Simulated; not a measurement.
### Question
ZnCl2 in space group P4_2/nmc (No. 137; Zn on 2a, Cl on 4d) is relaxed with LDA in a plane-wave PAW code. What lattice parameters of the conventional cell result?

### Answer
a = 3.591 Å, c = 10.279 Å.

### Question
Give the free coordinates with the occupied sites.

### Answer
In one choice of origin and axes:

| atom | site | symmetry | x | y | z |
|---|---|---|---|---|---|
| Zn | 2a | -4m2 | 0.0000 | 0.0000 | 0.0000 |
| Cl | 4d | 2mm. | 0.5000 | 0.0000 | 0.1306 |

### Question
Is it a metal or does it have a gap at this level?

### Answer
A gap of 3.65 eV, direct.

The workflow started from a Materials Project entry (that database holds measured and hypothetical structures alike); the Crystallography Open Database files this formula in space group No. 137, but the cells were not matched. Whether it is the stable phase at ambient conditions was not checked. The LDA relaxation kept the symmetry of its start; its stability against distortions is not shown here. A crystal of weakly bound layers computed without a dispersion correction: the cell and the soft elastic constants depend strongly on that.

Potentials: the later of the program's two PAW sets.
